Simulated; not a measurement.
SiH8N2F6:
```cif
data_H8F6N2Si
_chemical_formula_sum 'Si1 H8 N2 F6'
_space_group_name_H-M_alt 'P 1'
_space_group_IT_number 1
_cell_length_a 5.72424
_cell_length_b 5.72424
_cell_length_c 5.72424
_cell_angle_alpha 60.000
_cell_angle_beta 60.000
_cell_angle_gamma 60.000
loop_
_space_group_symop_operation_xyz
  'x, y, z'
loop_
_atom_site_label
_atom_site_type_symbol
_atom_site_fract_x
_atom_site_fract_y
_atom_site_fract_z
_atom_site_occupancy
Si1 Si 0.00000 0.00000 0.00000 1
H1 H 0.32260 0.03220 0.32260 1
H2 H 0.67740 0.96780 0.67740 1
H3 H 0.67740 0.67740 0.67740 1
H4 H 0.32260 0.32260 0.32260 1
H5 H 0.03220 0.32260 0.32260 1
H6 H 0.96780 0.67740 0.67740 1
H7 H 0.67740 0.67740 0.96780 1
H8 H 0.32260 0.32260 0.03220 1
N1 N 0.25000 0.25000 0.25000 1
N2 N 0.75000 0.75000 0.75000 1
F1 F 0.21010 0.78990 0.21010 1
F2 F 0.78990 0.21010 0.78990 1
F3 F 0.21010 0.78990 0.78990 1
F4 F 0.78990 0.21010 0.21010 1
F5 F 0.21010 0.21010 0.78990 1
F6 F 0.78990 0.78990 0.21010 1
```

This is the r²SCAN+D4-relaxed structure.

All from DFT-r²SCAN+D4 with PAW potentials, unless another level is named. Estimate the Bader charges.

Si +3.41, H +0.51, N -1.11, F -0.87 e.

Space group Fm-3m. The start of the workflow was typed in or built on a structure type; neither database checked (COD, Materials Project) lists it. COD files the formula under space group No. 186, so this cell is another polymorph or a model. Its standing as an ambient phase is unchecked. The cell was relaxed with r²SCAN+D4 under the symmetry of its start; whether a distortion lowers the energy is not shown. The volume moved by -22 % from the start of the relaxation.

Potentials: the later of the program's two PAW sets.
